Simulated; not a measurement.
B₂O₃:
```cif
data_B6O9
_chemical_formula_sum 'B6 O9'
_space_group_name_H-M_alt 'P 1'
_space_group_IT_number 1
_cell_length_a 4.34438
_cell_length_b 4.34438
_cell_length_c 8.39031
_cell_angle_alpha 90.000
_cell_angle_beta 90.000
_cell_angle_gamma 120.000
loop_
_space_group_symop_operation_xyz
  'x, y, z'
loop_
_atom_site_label
_atom_site_type_symbol
_atom_site_fract_x
_atom_site_fract_y
_atom_site_fract_z
_atom_site_occupancy
B1 B 0.77021 0.60263 0.77530 1
B2 B 0.39737 0.16758 0.10863 1
B3 B 0.83242 0.22979 0.44197 1
B4 B 0.60263 0.77021 0.22470 1
B5 B 0.16758 0.39737 0.89137 1
B6 B 0.22979 0.83242 0.55803 1
O1 O 0.14388 0.54589 0.46196 1
O2 O 0.45411 0.59799 0.79530 1
O3 O 0.40201 0.85612 0.12863 1
O4 O 0.54589 0.14388 0.53804 1
O5 O 0.59799 0.45411 0.20470 1
O6 O 0.85612 0.40201 0.87137 1
O7 O 0.00000 0.84023 0.66667 1
O8 O 0.15977 0.15977 0.00000 1
O9 O 0.84023 0.00000 0.33333 1
```

Relaxed with r²SCAN.

### Question
Which orbitals make up the states near the band edges in plane-wave PAW r²SCAN?

### Answer
Top 1 eV of the valence band: O 2p 96 %. Bottom 1 eV of the conduction band: B 2p 83 %, O 2p 12 %. Projections are on Löwdin-orthogonalised atomic valence shells; empty p or d shells of many metals are not among them.

### Question
Tabulate the density of states.

### Answer
States/eV per cell of 15 atoms, in 0.25 eV bins, energy from the valence-band maximum.

```tsv
E (eV)	total	O 2p	B 2p	B 2s
-7.85	7.14	5.04	1.07	0.86
-7.60	0.18	0.13	0.03	0.02
-7.35	3.26	2.28	0.57	0.33
-7.10	4.69	3.29	0.80	0.48
-6.85	2.48	1.70	0.60	0.12
-6.60	5.88	4.10	1.25	0.38
-6.35	7.53	5.17	1.96	0.22
-6.10	1.26	0.85	0.37	0.01
-5.85	6.63	4.53	1.84	0.11
-5.60	3.55	2.47	0.90	0.09
-5.35	7.85	5.53	1.89	0.25
-5.10	4.69	3.34	1.12	0.15
-4.85	0.00	0.00	0.00	0.00
-4.60	3.17	2.11	0.93	0.01
-4.35	4.20	2.81	1.17	0.02
-4.10	0.88	0.60	0.23	0.00
-3.85	5.68	4.00	1.49	0.01
-3.60	3.55	2.54	0.89	0.01
-3.35	3.74	2.76	0.84	0.02
-3.10	8.05	6.15	1.41	0.05
-2.85	4.79	3.75	0.71	0.04
-2.60	8.98	7.13	1.28	0.05
-2.35	3.84	3.10	0.52	0.02
-2.10	5.75	4.72	0.73	0.02
-1.85	4.18	3.52	0.46	0.01
-1.60	7.16	6.23	0.57	0.02
-1.35	10.76	9.64	0.62	0.04
-1.10	9.69	8.91	0.41	0.03
-0.85	11.12	10.41	0.38	0.03
-0.60	13.23	12.67	0.24	0.02
-0.35	17.71	17.08	0.17	0.03
-0.10	17.52	17.06	0.12	0.01
0.15	0.00	0.00	0.00	0.00
0.40	0.00	0.00	0.00	0.00
0.65	0.00	0.00	0.00	0.00
0.90	0.00	0.00	0.00	0.00
1.15	0.00	0.00	0.00	0.00
1.40	0.00	0.00	0.00	0.00
1.65	0.00	0.00	0.00	0.00
1.90	0.00	0.00	0.00	0.00
2.15	0.00	0.00	0.00	0.00
2.40	0.00	0.00	0.00	0.00
2.65	0.00	0.00	0.00	0.00
2.90	0.00	0.00	0.00	0.00
3.15	0.00	0.00	0.00	0.00
3.40	0.00	0.00	0.00	0.00
3.65	0.00	0.00	0.00	0.00
3.90	0.00	0.00	0.00	0.00
4.15	0.00	0.00	0.00	0.00
4.40	0.00	0.00	0.00	0.00
4.65	0.00	0.00	0.00	0.00
4.90	0.00	0.00	0.00	0.00
5.15	0.00	0.00	0.00	0.00
5.40	0.00	0.00	0.00	0.00
5.65	0.00	0.00	0.00	0.00
5.90	0.00	0.00	0.00	0.00
6.15	0.00	0.00	0.00	0.00
6.40	0.00	0.00	0.00	0.00
6.65	0.00	0.00	0.00	0.00
6.90	0.00	0.00	0.00	0.00
7.15	0.00	0.00	0.00	0.00
7.40	1.13	0.12	0.94	0.01
7.65	3.62	0.38	3.07	0.02
7.90	4.48	0.48	3.81	0.03
8.15	2.60	0.37	2.10	0.02
8.40	2.37	0.37	1.75	0.09
8.65	3.54	0.58	2.54	0.16
8.90	2.47	0.42	1.57	0.21
9.15	1.72	0.28	0.95	0.23
9.40	3.70	0.72	2.34	0.24
9.65	1.99	0.33	1.02	0.29
9.90	4.55	0.87	2.62	0.43
10.15	3.37	0.66	1.82	0.36
10.40	4.12	0.90	2.29	0.35
10.65	3.03	0.63	1.60	0.31
10.90	5.30	1.17	2.85	0.47
11.15	3.39	0.68	1.68	0.42
11.40	6.06	1.16	2.86	0.83
11.65	3.03	0.32	0.91	0.78
11.90	2.53	0.19	0.56	0.82
```

Space group P3_121. The first step of the workflow began from a Materials Project structure, measured or hypothetical; the Crystallography Open Database files this formula in space group No. 152, but the cells were not matched. Whether it is the stable phase at ambient conditions was not checked. The cell was relaxed with r²SCAN under the symmetry of its start; whether a distortion lowers the energy is not shown.

Potentials: the later of the program's two PAW sets.
